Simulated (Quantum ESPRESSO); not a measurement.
Quadrupole interaction in LaCl₃

```yaml
crystal:
  lattice:
    - [7.54401, 0.00000, 0.00000]
    - [-3.77200, 6.53330, 0.00000]
    - [0.00000, 0.00000, 4.37168]
  atoms:
    - { symbol: La, position: [0.66667, 0.33333, 0.75000] }
    - { symbol: La, position: [0.33333, 0.66667, 0.25000] }
    - { symbol: Cl, position: [0.61034, 0.69642, 0.75000] }
    - { symbol: Cl, position: [0.38966, 0.30358, 0.25000] }
    - { symbol: Cl, position: [0.91392, 0.61034, 0.25000] }
    - { symbol: Cl, position: [0.08608, 0.38966, 0.75000] }
    - { symbol: Cl, position: [0.30358, 0.91392, 0.75000] }
    - { symbol: Cl, position: [0.69642, 0.08608, 0.25000] }
```
The cell comes from the Materials Project (a computed structure). It is LaCl3 in P6₃/m; whether this form has been observed was not checked. Stability against distortions was not tested. The run has no spin polarisation.

Convention: |Vzz| is the largest principal value, η_Q = (Vxx − Vyy)/Vzz, |C_Q| = |eQVzz/h|. Cores are frozen. Against all-electron runs on small test molecules, this scheme's |Vzz| missed by −3 to −9 % on Cl. La had no test against all-electron runs. Spin–orbit coupling is left out, a limit on La. The structure is static (0 K, no zero-point motion).

Quadrupole moments taken as inputs (sizes, barn, from the tables of PySCF and pymatgen): ¹³⁹La 0.2, ³⁵Cl 0.0817.

What do the calculations give at each independent site (field gradients by the PAW reconstruction of the field gradient on a scalar-relativistic PBE ground state (a modified build of Quantum ESPRESSO, JTH datasets), 30 Ha, k-mesh 4×4×5 through Γ)?


```json
[
 {"site": "La (atoms 1, 2)", "site symmetry": "-6", "Vzz (a.u.)": "-0.399", "η_Q": "0.00", "∣C_Q∣ (MHz)": "18.7 (¹³⁹La)"},
 {"site": "Cl (atoms 3, 4, 5, 6, 7, 8)", "site symmetry": "m", "Vzz (a.u.)": "-0.431", "η_Q": "0.56", "∣C_Q∣ (MHz)": "8.27 (³⁵Cl)"}
]
```
